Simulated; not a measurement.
TaTe (CsCl type), relaxed with PBE (plane waves, PAW): a = 3.4191 Å, b = 3.4191 Å, c = 3.4191 Å, α = 90.00°, β = 90.00°, γ = 90.00°.

```
Item                  Result
--------------------  ------
ΔH_f (eV/atom)          0.21
B₀ by P(V) fit (GPa)     145
```

Q: The same phase is relaxed and computed with PBEsol in the same code. What are the cell and these values now?

A: a = b = c = 3.377 Å, α = β = γ = 90.00°.

- ΔH_f (eV/atom): 0.10
- B₀ by P(V) fit (GPa): 161

Typed or built starts, not in the databases checked: TaTe, CsCl type. All cells were relaxed under the symmetry of their starts (and spin orders); stability against distortions was not tested throughout. Rows with no word on spin ran without spin polarisation. Spin–orbit coupling is left out wherever it is not named.

Potentials: the earlier of the program's two PAW sets. The files were generated under PBE; for other functionals the program regenerates the frozen cores, and for LDA and PBEsol the local potential too.

The program is a plane-wave DFT code.

Formation energies count from the lowest solids of the elements computed at the same level, not from gases.
